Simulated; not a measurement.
A starting guess for Al2Cu:

```xyz
6
Lattice="-3.0200 3.0200 2.4300 3.0200 -3.0200 2.4300 3.0200 3.0200 -2.4300" Properties=species:S:1:pos:R:3 pbc="T T T"
Al     0.9543     3.9743     0.0000
Al     0.9543     2.0657     2.4300
Al     2.0657     0.9543     0.0000
Al     2.0657    -0.9543     2.4300
Cu     0.0000     0.0000     1.2150
Cu     0.0000     0.0000     3.6450
```

Q: What pressure and largest force component does plane-wave PAW PBE find here?

A: 0.9 GPa and 0.01 eV/Å.

Q: Cell and atoms are relaxed under the start's symmetry. What changes?

A: The volume grows by 0.9 % and the energy changes by -1 meV/atom; space group I4/mcm. Structure at the end of this first relaxation, on a coarse k-mesh:
```xyz
6
Lattice="-3.0392 3.0392 2.4209 3.0392 -3.0392 2.4209 3.0392 3.0392 -2.4209" Properties=species:S:1:pos:R:3 pbc="T T T"
Al     0.9610     4.0002     0.0000
Al     0.9610     2.0782     2.4209
Al     2.0782     0.9610     0.0000
Al     2.0782    -0.9610     2.4209
Cu     0.0000     0.0000     1.2105
Cu     0.0000     0.0000     3.6314
```

The PBE relaxation kept the symmetry of its start. The run is not spin-polarised.

Potentials: the later of the program's two PAW sets.
